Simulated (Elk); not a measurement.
HfOs$_{3}$: levels along high-symmetry lines

```
Hf Os
1.0
     3.97356    0.00000    0.00000
     0.00000    3.97356    0.00000
     0.00000    0.00000    3.97356
Hf Os
1 3
Direct
  0.00000 0.00000 0.00000
  0.50000 0.50000 0.00000
  0.50000 0.00000 0.50000
  0.00000 0.50000 0.50000
```

Atoms are numbered in the order listed.

Structure from Materials Project entry mp-1007693 (possibly hypothetical), not relaxed further.

Spin–orbit coupling is left out, though it moves levels of the heavy atoms by tenths of an eV or more.

Method: DFT, PBE, all-electron APW+lo, Dirac cores, scalar-relativistic bands in Elk 11.2.3 with local patches.

Sampling and basis: a Γ-centred 8×8×8 k mesh, Fermi–Dirac smearing of 0.0272 eV, R·Kmax = 8 on the mean sphere radius, lmax = 10, no spin polarisation; no run of a second program bears this one out, and levels, gaps and moments can depend on Elk's basis and start.

Points in fractions of the reciprocal vectors of this cell: Γ (0, 0, 0), X (0, 0.5, 0), M (0.5, 0.5, 0), R (0.5, 0.5, 0.5). The path joins them by straight lines in the order Γ–X–M–Γ–R–X–R–M; legs that retrace an earlier one aren't tabulated. Energies are in eV from the Fermi level.

**Question.** Metal or insulator at this level of theory?

**Answer.** No gap opens: metallic or semimetallic.

**Question.** Tabulate bands 54 to 60, counted from the lowest band of the run, along the path.

**Answer.** 
```csv
k (1/Å),point,band 54,band 55,band 56,band 57,band 58,band 59,band 60
0.00,Γ,-1.49,0.94,0.94,2.48,3.07,3.07,3.07
0.16,,-1.42,0.78,0.96,1.88,1.88,2.31,2.44
0.32,,-1.23,0.36,0.67,0.67,0.99,1.13,1.82
0.47,,-1.11,-0.32,-0.30,-0.30,-0.11,0.76,1.33
0.63,,-1.83,-1.15,-0.78,-0.32,-0.32,0.02,1.32
0.79,X,-2.60,-1.43,-1.08,-0.35,-0.17,-0.17,1.34
0.95,,-2.60,-1.49,-1.25,-0.27,-0.16,-0.01,1.01
1.11,,-2.58,-1.69,-1.55,-0.17,-0.10,0.22,0.44
1.27,,-2.58,-1.97,-1.76,-0.31,-0.15,0.02,0.16
1.42,,-2.58,-2.24,-1.64,-0.69,-0.60,-0.31,0.19
1.58,M,-2.59,-2.48,-1.27,-0.86,-0.82,-0.82,0.25
1.77,,-2.33,-2.25,-1.56,-0.75,-0.54,-0.10,0.07
1.95,,-1.98,-1.68,-1.18,-0.46,-0.37,0.10,0.72
2.14,,-1.31,-0.82,-0.76,-0.48,-0.05,0.88,1.09
2.33,,-1.18,-0.28,0.40,0.41,0.65,1.32,1.67
2.51,,-1.40,0.79,0.91,1.50,1.71,2.26,2.45
2.70,Γ,-1.49,0.94,0.94,2.48,3.07,3.07,3.07
2.89,,-1.40,0.84,0.84,1.51,1.51,2.18,2.48
3.09,,-1.20,-0.16,-0.16,0.60,0.60,1.26,1.27
3.29,,-1.59,-1.04,-1.04,0.14,0.17,0.31,0.31
3.48,,-2.02,-1.13,-1.13,-0.88,-0.23,-0.08,-0.08
3.68,,-1.44,-1.44,-1.05,-1.05,-0.46,-0.46,0.09
3.87,,-1.58,-0.88,-0.88,-0.51,0.28,0.28,0.63
4.07,R,-1.67,-0.90,-0.90,-0.02,0.98,0.98,0.98
4.26,,-1.55,-0.94,-0.83,-0.46,0.34,0.39,0.58
4.44,,-1.61,-1.22,-1.03,-0.87,-0.60,-0.39,0.02
4.63,,-1.70,-1.42,-1.05,-1.05,-0.73,-0.68,0.35
4.81,,-2.35,-1.50,-1.45,-0.44,-0.37,-0.04,0.47
5.00,,-2.51,-1.48,-1.28,-0.27,-0.25,0.11,0.86
5.19,X,-2.60,-1.43,-1.08,-0.35,-0.17,-0.17,1.34
6.30,R,-1.67,-0.90,-0.90,-0.02,0.98,0.98,0.98
6.50,,-1.63,-1.03,-0.77,-0.46,0.31,0.31,0.48
6.70,,-1.52,-1.42,-1.42,-0.71,-0.71,-0.47,-0.42
6.90,,-2.05,-2.05,-1.28,-1.10,-0.93,-0.93,0.04
7.10,M,-2.59,-2.48,-1.27,-0.86,-0.82,-0.82,0.25
```

Cost: the Elk run behind this (4 atoms in its input) took 4.6 min (wall time) on one thread (processor not recorded).
